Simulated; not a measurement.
**BeCrO₄ — ⁹Be NMR of the central transition**

Cell: a computed structure from the Materials Project (it need not be an observed phase), atoms as given.

Space group P2_1/c (No. 14); a = 8.5170, b = 5.2793, c = 8.6571 Å, β = 118.60°.

| site | Wyckoff | site symmetry | x | y | z |
| --- | --- | --- | --- | --- | --- |
| Be | 4e | 1 | 0.7951 | 0.9154 | 0.2121 |
| Cr | 4e | 1 | 0.2773 | 0.9042 | 0.1697 |
| O9 | 4e | 1 | 0.2579 | 0.9851 | 0.9738 |
| O10 | 4e | 1 | 0.5169 | 0.3726 | 0.1902 |
| O11 | 4e | 1 | 0.1696 | 0.6267 | 0.1498 |
| O12 | 4e | 1 | 0.8150 | 0.6318 | 0.2609 |

One atom of each set is listed.

Method: Kohn–Sham DFT, r2SCAN, plane waves and PAW, scalar-relativistic, 500 eV cutoff, Γ-centred 3×4×3 k-points, Fermi–Dirac smearing 0.02 eV.

⁹Be has I = 3/2 and Q = 52.88 mb (Pyykkö 2018); at 16.4 T its Larmor frequency is ν₀ = 98.1 MHz. Only the quadrupole interaction is simulated: positions count from each site's isotropic chemical shift, and J coupling is left out, as are shift anisotropy and dipolar coupling, which fast spinning averages.

Simulated pattern of one Be site (fast magic-angle spinning, Gaussian broadening 0.04 kHz):

| offset (kHz) | height |
| --- | --- |
| -1.245 | 0 |
| -1.194 | 4 |
| -1.143 | 7 |
| -1.091 | 7 |
| -1.040 | 7 |
| -0.988 | 8 |
| -0.937 | 8 |
| -0.886 | 8 |
| -0.834 | 11 |
| -0.783 | 43 |
| -0.732 | 77 |
| -0.680 | 76 |
| -0.629 | 57 |
| -0.578 | 51 |
| -0.526 | 49 |
| -0.475 | 49 |
| -0.423 | 50 |
| -0.372 | 54 |
| -0.321 | 61 |
| -0.269 | 78 |
| -0.218 | 100 |
| -0.167 | 71 |
| -0.115 | 24 |
| -0.064 | 0 |

(1) Which |C_Q| and η does the pattern imply?

Answers

(1) The pattern spans 1.08 kHz before broadening and its centre of gravity is at -0.482 kHz, which fixes P_Q; the places of the horns and steps fix η. That gives P_Q = 1.38 MHz, |C_Q| = 1.37 MHz and η = 0.15. The sign of C_Q can't be read from the pattern.

At Be V_zz stands upright on the plane through its three neighbours (within 3°).

At this cell the r2SCAN pressure is -5 GPa, so with r2SCAN the cell would shrink if it were relaxed. The entry's cell may itself be off. The largest force is 1.4 eV/Å, so the atoms aren't at the calculated equilibrium and relaxing them would move these values.

Cost: the run behind this (24 atoms in its input) needed 56 s on one thread of Intel Xeon 6975P-C (Granite Rapids). The command was `dft run input.yaml --threads 1 --pin off --max-ram 2560MiB --backend cpu --events-out ev --progress --plain --runs-dir out`. The host was shared with other jobs. The program was a development build.
